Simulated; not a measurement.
Question: Ru (hcp (Mg type), P6_3/mmc) is relaxed with PBEsol (plane waves, PAW). What lattice parameters of the conventional cell result?

Answer: a = 2.690 Å, c = 4.251 Å.

The cell was relaxed with PBEsol under the symmetry of its start. No spin polarisation was allowed. Axis ratios of metals converge slowly with the k-mesh, so a and c are less sure than the volume.

Potentials: the earlier of the program's two PAW sets. The files were generated under PBE; for other functionals the program regenerates the frozen cores, and for LDA and PBEsol the local potential too.
